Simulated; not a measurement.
GaAs:
```yaml
crystal:
  lattice:
    - [4.01843, 0.00000, 0.00000]
    - [-2.00922, 3.48006, 0.00000]
    - [0.00000, 0.00000, 8.78217]
  atoms:
    - { symbol: Ga, position: [0.50022, 0.00000, 0.66667] }
    - { symbol: Ga, position: [0.00000, 0.50022, 0.33333] }
    - { symbol: Ga, position: [0.49978, 0.49978, 0.00000] }
    - { symbol: As, position: [0.50012, 0.00000, 0.16667] }
    - { symbol: As, position: [0.00000, 0.50012, 0.83333] }
    - { symbol: As, position: [0.49988, 0.49988, 0.50000] }
```

Relaxed with PBEsol. Special points in fractions of this cell's reciprocal vectors: Γ (0.000, 0.000, 0.000); M (0.500, 0.000, 0.000); K (0.333, 0.333, 0.000); A (0.000, 0.000, 0.500); L (0.500, 0.000, 0.500); H (0.333, 0.333, 0.500).

List the band energies nearest the Fermi level at these points for DFT-PBEsol with PAW potentials.

In eV from the Fermi level; about four levels below and three above (degenerate sets whole), none deeper than 8.9 eV; points with the same levels are listed once.

| k | below | above |
|---|---|---|
| Γ | -0.82 -0.82 -0.65 -0.55 | 0.09 1.42 1.42 |
| M | -2.80 -2.06 -1.87 -1.79 | 0.30 0.53 1.33 |
| K | -2.41 -1.82 -1.82 -0.19 | 2.13 2.13 4.73 4.73 |
| A | -0.79 -0.70 -0.70 -0.44 | 1.30 1.48 1.48 |
| L | -2.65 -2.59 -2.25 -1.95 | 0.96 1.39 2.32 |
| H | -4.05 -4.05 -2.31 -1.57 | 2.33 2.42 2.42 |

Space group P6_222. The start of the workflow was typed in or built on a structure type; neither database checked (COD, Materials Project) lists it. It is not the phase usual at ambient conditions (space group No. 216). The PBEsol relaxation kept the symmetry of its start; whether a distortion lowers the energy is not shown. Point labels and valley counts follow the cell and symmetry of the run, lower than the named group. The Fermi level of a semimetal is unsure by some 0.05 eV on such meshes. Scalar-relativistic: spin–orbit coupling is off unless named, which matters more the heavier the elements.

Potentials: the earlier of the program's two PAW sets. The files were generated under PBE; for other functionals the program regenerates the frozen cores, and for LDA and PBEsol the local potential too.
